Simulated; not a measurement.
Input:

CdF2:
```yaml
crystal:
  lattice:
    - [0.00000, 2.69199, 2.69199]
    - [2.69199, 0.00000, 2.69199]
    - [2.69199, 2.69199, 0.00000]
  atoms:
    - { symbol: Cd, position: [0.00000, 0.00000, 0.00000] }
    - { symbol: F, position: [0.25000, 0.25000, 0.25000] }
    - { symbol: F, position: [0.75000, 0.75000, 0.75000] }
```

This is the PBEsol-relaxed structure.

Problem. All from PBEsol (plane waves, PAW), unless another level is named. Estimate the Born charges (a third of the trace).

Solution. Cd +2.47, F -1.24 e.

Problem. And the electronic dielectric constant ε∞ (DFPT)?

Solution. 2.91.

Space group Fm-3m (fluorite). Symmetry was held in the PBEsol relaxation. Scalar-relativistic: spin–orbit coupling is off unless named, which matters more the heavier the elements.

Potentials: the later of the program's two PAW sets.
